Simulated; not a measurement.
## Perturbing Cs₃CdBr₅

Base: a computed structure from the Materials Project (it need not be an observed phase), ions relaxed with PBE at fixed cell.

Space group I4/mcm (No. 140); a = 9.6581, c = 15.9712 Å.

| site | Wyckoff | site symmetry | x | y | z |
| --- | --- | --- | --- | --- | --- |
| Cs1 | 8h | m.2m | 0.6572 | 0.1572 | 0.0000 |
| Cs5 | 4a | 422 | 0.0000 | 0.0000 | 0.7500 |
| Cd | 4b | -42m | 0.5000 | 0.0000 | 0.2500 |
| Br9 | 16l | ..m | 0.1515 | 0.6515 | 0.1505 |
| Br17 | 4c | 4/m.. | 0.0000 | 0.0000 | 0.0000 |

One atom of each set is listed; the run and its k-mesh use a cell of 18 atoms with edges of 10.51, 10.51, 10.51 Å.

Level of theory: DFT, PBE, plane waves and PAW, scalar-relativistic, 420 eV cutoff, Γ-centred 4×4×4 k-points, Fermi–Dirac smearing 0.02 eV. The variant's k-mesh is 3×3×3.

Problem. Variant: all 8 Br of one site replaced by F, ions relaxed, the cell held. What happens to the gradients (10²¹ V/m²)?

Solution. 

| site | atoms alike | V_zz base | η base | V_zz variant | η variant |
| --- | --- | --- | --- | --- | --- |
| Cs1 | 4 | -6.07 | 0.14 | -4.99 | 0.67 |
| Cs5 | 2 | -2.18 | 0.00 | -3.93 | 0.00 |
| Cd | 2 | -1.90 | 0.00 | -10.30 | 0.00 |
| Br9 | 8 | 23.4 | 0.00 | F 7.63 | 0.08 |
| Br17 | 2 | 0.56 | 0.00 | 1.59 | 0.00 |

The largest change of V_zz among the elements kept is on Cd, from -1.90 to -10.30. Where |V_zz| stays above 0.1, η moves most on Cs1, from 0.14 to 0.67.

The F atoms stand 3.05 Å apart, so this is an ordered compound, not a dilute alloy. The relaxation keeps the symmetry of the start, which can hold atoms on axes and η at zero.

Without spin–orbit coupling (the program notes it for Cd and Cs) the gradients can shift by some per cent, and by up to a factor of two, as the program warns.

Of two timed runs behind this (inputs of 18 atoms), the shorter needed 96 s of wall time and the longer 2.1 min, on 2 threads of Arm Neoverse V1. Launch command: `dft run input.yaml --threads 2 --pin off --max-ram 5120MiB --backend cpu --events-out ev --progress --plain --runs-dir out`. The hosts were shared with other jobs. The program was a development build.
